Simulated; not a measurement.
**BiSeBr in 6 trial structures**

BiSeBr was placed in 6 structures, borrowed from other compounds or built from prototypes, and relaxed with PBEsol and then r2SCAN+rVV10, symmetry kept. Energies are static, from a final single point; gaps are the least over its mesh and special points. Computed values alone, no measurements; non-magnetic cells, some hypothetical.

```
                start   ends in  volume (Å³/atom)  energy, r2SCAN+rVV10 (meV/atom)  gap, r2SCAN+rVV10 (eV)    shaken (PBEsol)
NaBeAs type (No. 194)  P6_3/mmc             25.86                              925                   metal         not tested
 CaClF type (No. 129)    P4/nmm             26.47                              272                    0.55      falls 245 meV
  CrClO type (No. 59)      Pmmn             33.08                              112                    1.06  returns (6 atoms)
   YOF type (No. 166)      R-3m             31.94                                0                    1.33  returns (6 atoms)
  AlClO type (No. 59)      Pmmn             33.08                              112                    1.06  returns (6 atoms)
 LiBeP type (No. 129)    P4/nmm             28.96                              115                    0.41      falls 103 meV
```
Energies count from the lowest cell; the last column tells what a randomly displaced small cell does when relaxed without symmetry, which tests only the distortions that fit it.

Of the symmetric cells the lowest is the one started from YOF type (No. 166), which ends in R-3m (No. 166), 112 meV an atom below the next (CrClO type (No. 59)). With PBEsol some shaken cells land within 15 meV an atom of the lowest symmetric one. Other structures, not tried here, could lie lower.

The start from AlClO type (No. 59) relaxes into the same structure as CrClO type (No. 59). The falls are PBEsol's, in meV an atom on the shaken cell's own mesh; a cell that falls isn't a minimum, and its place in the table may change once it distorts.

The cells in order of energy (the first three):
- YOF type (No. 166): R-3m, 31.94 Å³ an atom. Bi has 3 Se at 2.84 Å and 3 Br at 3.05 Å; Se has 3 Bi at 2.84 Å; Br has 3 Bi at 3.05 Å.
- CrClO type (No. 59): Pmmn, 33.08 Å³ an atom. Bi has 2 Se at 2.66 Å and 4 Br at 2.99–3.44 Å; Se has 2 Bi at 2.66 Å; Br has 4 Bi at 2.99–3.44 Å.
- LiBeP type (No. 129): P4/nmm, 28.96 Å³ an atom. Around Bi lie 4 Se at 2.88 Å and 5 Br at 3.08–3.64 Å; around Se lie 4 Bi at 2.88 Å; around Br lie 5 Bi at 3.08–3.64 Å.

The lowest symmetric cell:
```yaml
crystal:
  lattice:
    - [2.06322, 1.19120, 12.99525]
    - [-2.06322, 1.19120, 12.99525]
    - [0.00000, -2.38240, 12.99525]
  atoms:
    - { symbol: Bi, position: [0.74556, 0.74556, 0.74556] }
    - { symbol: Bi, position: [0.25444, 0.25444, 0.25444] }
    - { symbol: Se, position: [0.62751, 0.62751, 0.62751] }
    - { symbol: Se, position: [0.37249, 0.37249, 0.37249] }
    - { symbol: Br, position: [0.12786, 0.12786, 0.12786] }
    - { symbol: Br, position: [0.87214, 0.87214, 0.87214] }
```

Spin-orbit coupling is left out; in compounds of Pb, Bi, Tl or Hg it can lower a gap by up to about 1 eV, split its edges or invert the bands.

Wall time of the runs with 6 atoms in the input: r2SCAN+rVV10 single point (6 runs), 29 to 65 s each; r2SCAN+rVV10 relaxation (6 runs), 89 s to 4.6 min each; PBEsol relaxation (11 runs), 60 s to 11 min each. They ran on 2 threads of various Arm Neoverse and Intel Xeon processors. Launch command: `dft run input.yaml --threads 2 --pin off --max-ram 2211MiB --backend cpu --events-out ev --progress --plain --runs-dir out`. Each time covers all that its run computed. The hosts were shared, and the program was a development build.
